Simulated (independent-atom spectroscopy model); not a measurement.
**X-ray reflectivity of Au / MgO**

Simulated: specular X-ray reflectivity by Parratt recursion with Névot-Croce roughness and Henke factors; no beam divergence or background; θ is the grazing angle of incidence, not 2θ. Photon energy 8047.8 eV; layers from the top.

```
layer  density (g/cm³)  thickness (nm)  roughness of its top (nm)
   Au            17.27            7.72                        0.2
  MgO             3.58       substrate                       0.32
```

(θ (°), log₁₀ R): (0.100, -0.02), (0.150, -0.03), (0.200, -0.04), (0.250, -0.05), (0.300, -0.07), (0.350, -0.10), (0.400, -0.14), (0.450, -0.19), (0.500, -0.28), (0.550, -0.41), (0.600, -0.62), (0.650, -0.94), (0.700, -1.41), (0.750, -2.10), (0.800, -2.35), (0.850, -1.99), (0.900, -1.80), (0.950, -1.76), (1.000, -1.81), (1.050, -1.94), (1.100, -2.15), (1.150, -2.46), (1.200, -2.91), (1.250, -3.43), (1.300, -3.29), (1.350, -2.94), (1.400, -2.74), (1.450, -2.65), (1.500, -2.65), (1.550, -2.72), (1.600, -2.85), (1.650, -3.06), (1.700, -3.37), (1.750, -3.80), (1.800, -4.11), (1.850, -3.86), (1.900, -3.57), (1.950, -3.40), (2.000, -3.32), (2.050, -3.31)

The reflectivity stays below one half from 0.55° on. Away from its ends the grid shows 3 minima deeper than 0.02 in log₁₀ R, and log₁₀ R is -3.3 at 2.05°.
